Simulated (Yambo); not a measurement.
Zn$_{2}$SeS (space group R3m, No. 160); a = 6.7312 Å, b = 6.7312 Å, c = 6.7312 Å, α = 33.54°, β = 33.54°, γ = 33.54°. With the G0W0 scissor the direct gap on the mesh is 2.49 eV. Axes are Cartesian, with cell vectors (Å) (1.94, 1.12, 6.35), (-1.94, 1.12, 6.35), (0.00, -2.24, 6.35).

Problem. Can the lowest exciton of this BSE run be trusted, and with what binding energy? (Yambo, PBE bands; 6×6×6 mesh, 6 valence and 5 conduction bands, static screening with 61 bands and a 4 Ry block, scissor 0.94 eV, Tamm-Dancoff.)

Solution. No. The lowest state covers only about 1 of the 216 k points, so the mesh doesn't resolve it: its energy and its distance from the direct gap are mesh artefacts. An extended exciton needs a far denser mesh. The scissor comes from a G0W0 run whose convergence isn't established. Spin-orbit splittings are left out.

Bands and orbitals come from the standard potentials; the scissor and the G0W0 gaps come from a run at the same geometry on the stringent ones, which hold whole semicore shells in the valence.

Geometry relaxed with PBEsol.

The structure is a Materials Project entry; no match was found in the copy of COD used, and its stability was not checked.
